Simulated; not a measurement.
Input:

Mg2ZnO3:
```cif
data_Mg2O3Zn
_chemical_formula_sum 'Mg2 Zn1 O3'
_space_group_name_H-M_alt 'P-3m1'
_space_group_IT_number 164
_space_group_name_Hall '-P 3 2"'
_cell_length_a 2.95888
_cell_length_b 2.95888
_cell_length_c 7.21221
_cell_angle_alpha 90.000
_cell_angle_beta 90.000
_cell_angle_gamma 120.000
loop_
_atom_site_label
_atom_site_type_symbol
_atom_site_symmetry_multiplicity
_atom_site_Wyckoff_symbol
_atom_site_fract_x
_atom_site_fract_y
_atom_site_fract_z
_atom_site_occupancy
Mg1 Mg 2 d 0.66667 0.33333 0.33376 1
Zn1 Zn 1 a 0.00000 0.00000 0.00000 1
O1 O 2 d 0.33333 0.66667 0.17118 1
O2 O 1 b 0.00000 0.00000 0.50000 1
```

This is the LDA-relaxed structure.

Q: All from LDA in a plane-wave PAW code, unless another level is named. Estimate the static dielectric constant ε0 (ions relaxed, cell fixed).

A: 14.3 (xx = yy), 12.3 (zz).

Q: And the Born charges (a third of the trace)?

A: Mg +2.06, Zn +2.17, O -2.11 to -2.06 e.

Q: Give the electronic dielectric constant ε∞ (DFPT).

A: 3.73 (xx = yy), 3.65 (zz).

The first step of the workflow began from a Materials Project structure, measured or hypothetical; the Crystallography Open Database copy checked does not list it. With Mg and Zn taken as one species the cell has the higher symmetry Fm-3m, so it may be an ordered model of a mixed-site phase. Whether it is the stable phase at ambient conditions was not checked. Symmetry was held in the LDA relaxation; phonons on a q-mesh show no instability.

Potentials: the later of the program's two PAW sets.
